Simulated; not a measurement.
Input:

Input:
```yaml
crystal:
  lattice:
    - [0.0, 2.8409489344, 2.8409489344]
    - [2.8409489344, 0.0, 2.8409489344]
    - [2.8409489344, 2.8409489344, 0.0]
  atoms:
    - { symbol: Al, position: [0.0, 0.0, 0.0] }
    - { symbol: As, position: [0.25, 0.25, 0.25] }
kpoints:
  mp_grid: { grid: [6, 6, 6] }
hamiltonian:
  xc: hse06
  pseudopotentials: { paw: { folder: ./paw }, kind: paw }
scf:
  occupations: { method: fixed }
checkpoint: { read: static.run }
output: { bader: true, populations: true }
```

Output (shortened):

```
WARN checkpoint.read: basis.xc_grid differs: saved 2, current 1 (points along each axis for each point of the dense box …
WARN checkpoint.read: where the exact-exchange loop starts from the saved orbitals it accepts no state on its first cycle, because this run solves another …
Pseudopotential: Al, paw, valence charge 3
Pseudopotential: As, paw, valence charge 15
Functional definition: HSE06
davidson cushion auto → on  (no smearing: the cushion is to keep the highest requested band from converging to the state above it …
Crystal: 2 atoms, lattice volume = 45.859 Å³
Basis set: ecut = 420 eV, 893 PW (Γ)
Bands: 13, of which v1, the nominal top of the filled ones, is band 9 counted from 1 (8 counted from 0)
Symmetry: 24 space group operations
Space group: F-43m (ITA 216), of the structure as read, at distance tolerance 3.6e-5 Å
k-points: 16 of 216 (time reversal used)
Exchange kernel: α = 0.2500, screened, ω = 0.2079 Å⁻¹, Wigner–Seitz truncation, v(0) = 1046.6526 eV·Å³, q-mesh 6×6×6, nearest image of the exchange supercell L …
Frozen-core exchange: fock
iter 1 solved again at ethr=2.35e-10 eV; its pass at ethr=1.00e-1 eV (dr2=4.24e-8 eV) is discarded
SCF iter   1: F=—  HF=-5396.335232 eV  |F-HF|=—  |Δ(HF+E_count)|=         —  Δρ=1.08e-5  dr2=9.76e-8  ethr=2.35e-10  ⟨swp⟩=4.2  Hψ=1116  notcnv=0
preconditioner: auto → none
iter 2 solved again at ethr=1.29e-11 eV; its pass at ethr=2.35e-10 eV (dr2=2.32e-9 eV) is discarded
SCF iter   2: F=-5396.335232 eV  HF=-5396.335232 eV  |F-HF|=2.13e-9  |Δ(HF+E_count)|=   3.87e-8  Δρ=2.13e-6  dr2=1.12e-8  ethr=1.29e-11  ⟨swp⟩=2.4  Hψ=1170  notcnv=0
SCF 1 converged in 2 iterations: F = -5396.335232 eV  dr2 = 1.12e-8
hybrid outer 1: dexx = +1.057e-8 eV, tail = 4.60e-7 eV
Crystal: 2 atoms, lattice volume = 45.859 Å³
Exchange kernel: α = 0.2500, screened, ω = 0.2079 Å⁻¹, Wigner–Seitz truncation, v(0) = 1046.6526 eV·Å³, q-mesh 6×6×6, nearest image of the exchange supercell L …
Frozen-core exchange: fock
SCF iter   1: F=—  HF=-5396.335238 eV  |F-HF|=—  |Δ(HF+E_count)|=         —  Δρ=7.14e-6  dr2=4.49e-8  ethr=1.28e-8  ⟨swp⟩=2.0  Hψ=480  notcnv=0
preconditioner: auto → none
iter 2 solved again at ethr=8.67e-12 eV; its pass at ethr=2.35e-10 eV (dr2=1.56e-9 eV) is discarded
SCF iter   2: F=-5396.335238 eV  HF=-5396.335238 eV  |F-HF|=9.55e-10  |Δ(HF+E_count)|=   2.43e-8  Δρ=2.12e-6  dr2=3.15e-9  ethr=8.67e-12  ⟨swp⟩=2.0  Hψ=1163  notcnv=0
SCF 2 converged in 2 iterations: F = -5396.335238 eV  dr2 = 3.15e-9
hybrid outer 2: dexx = +9.462e-9 eV, tail = 7.69e-9 eV, Δε = 4.27e-4 eV (about 7.85e-5 eV left of the loop's levels)
hybrid SCF converged: 2 outer / 4 inner (+0 warm-up), last move |dexx| = 9.46e-9 eV, tail = 7.69e-9 eV
Stability not checked (fock_operator)
Free energy (F): -5396.335238 eV
Frozen-core exchange: fock
Harris-Foulkes:  -5396.335238 eV  (|F-HF|=9.55e-10)
Internal energy: -5396.335238 eV  (E = F + TS)
E sigma→0 (E₀):  -5396.335238 eV
Fermi energy:    5.551340 eV
--- Per-component energies (eV) ---
  E_band       = -318.168795
  E_kinetic    = 120.226286
  E_local      = -2388.276813  (includes V_loc(G=0)·N_el)
  E_nonlocal   = -385.133724
  E_hartree    = 1299.705694
  E_xc         = -88.244036
  E_vxc        = -83.639259  (∫ρ·V_xc dr)
  E_exx        = -64.927168  (= α·E_x^exact, valence–valence)
  E_paw        = -2437.951955  (= ΣΔE_a)
  E_vpaw       = -50.902090  (= ΣTr[D̂ρ^β])
  E_aug_tail   = -0.000006  (compensation charges beyond the density's cutoff)
  E_ewald      = -1450.928431
  E_core_change = -0.805085  (= ΣΔE_core)
  E_smearing   =  0.000000  (= −TS)
  E_closure    = 0.000000  (closes the sum)
  Σ components = -5396.335238   (vs F -5396.335238, Δ=-9.09e-13)
  [band-id]    e_kinetic+e_local+e_nonlocal+2·e_hartree+e_vxc+2·e_exx+e_vpaw+e_augmentation_tail = -318.168554   (vs E_band -318.168795, Δ=2.42e-4)
--- Band table (eV; the first three rows and the last of 16) ---
  k-point 0: bands = ["-32.2136", "-32.2136", "-32.2136", "-32.2029", "-32.2029", "-7.4317", "5.5513", "5.5513", "5.5513", "8.4094", "10.6905"]
  k-point 1: bands = ["-32.2135", "-32.2134", "-32.2134", "-32.2029", "-32.2029", "-7.1361", "3.3573", "5.2739", "5.2739", "9.1759", "11.1530"]
  k-point 2: bands = ["-32.2134", "-32.2130", "-32.2130", "-32.2028", "-32.2028", "-6.3857", "0.7010", "4.8401", "4.8401", "8.6817", "11.2850"]
  k-point 15: bands = ["-32.2137", "-32.2125", "-32.2120", "-32.2031", "-32.2023", "-5.2199", "-0.0999", "2.4024", "2.6893", "9.4514", "10.4641"]
  guard bands above this table: 2 of the run's 13 bands. The solve was not asked for them (output.publish_guard_bands: true or output.eigenvalues …
--- Löwdin populations: 2 sites ---
  site symbol       q [e]
     0     Al      2.5897
     1     As     15.3565
  spilling = 0.002988 (of n_electrons = 18.000000)
--- Bader charges: 2 sites ---
  site symbol  charge [e]  shift [e]
     0     Al      2.0591     0.0010
     1     As     -2.0591     0.0010
  shift: an alarm, by how much a part of what the PAW files miss would move the charge. Where it is large, compare
  with a run on PAW files of another source; a small one proves nothing
  estimated error of the sums over rays = 3.8e-4 e
```

Cost: around 20 core-seconds (rough) on shared cores.

The HSE06 relaxation kept the symmetry of its start. Scalar-relativistic: spin–orbit coupling is off unless named, which matters more the heavier the elements.

Potentials: the earlier of the program's two PAW sets. The files were generated under PBE; for other functionals the program regenerates the frozen cores, and for LDA and PBEsol the local potential too.

The program is a plane-wave DFT code.
